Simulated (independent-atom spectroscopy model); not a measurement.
## X-ray reflectivity of LiF / SiO₂

Calculated: specular X-ray reflectivity by Parratt recursion with Névot-Croce roughness and Henke factors; no beam divergence or background; θ is the grazing angle of incidence, not 2θ. Photon energy 17479.3 eV; layers from the top.

| layer | density (g/cm³) | thickness (nm) | roughness of its top (nm) |
| --- | --- | --- | --- |
| LiF | 2.5 | 37.9 | 0.15 |
| SiO₂ | 2.2 | substrate | 0.97 |

(θ (°), log₁₀ R): (0.060, 0.00), (0.070, 0.00), (0.080, 0.00), (0.090, 0.00), (0.100, -0.06), (0.110, -0.72), (0.120, -1.05), (0.130, -1.21), (0.140, -1.48), (0.150, -1.68), (0.160, -1.76), (0.170, -1.87), (0.180, -2.05), (0.190, -2.20), (0.200, -2.27), (0.210, -2.32), (0.220, -2.42), (0.230, -2.56), (0.240, -2.65), (0.250, -2.69), (0.260, -2.74), (0.270, -2.83), (0.280, -2.93), (0.290, -3.01), (0.300, -3.04), (0.310, -3.07), (0.320, -3.14), (0.330, -3.23), (0.340, -3.30), (0.350, -3.32), (0.360, -3.35), (0.370, -3.41), (0.380, -3.49), (0.390, -3.55), (0.400, -3.57), (0.410, -3.60), (0.420, -3.64), (0.430, -3.71), (0.440, -3.76), (0.450, -3.79)

The reflectivity stays below one half from 0.11° on. Away from its ends the grid shows no minima deeper than 0.02 in log₁₀ R, and log₁₀ R is -3.8 at 0.45°.
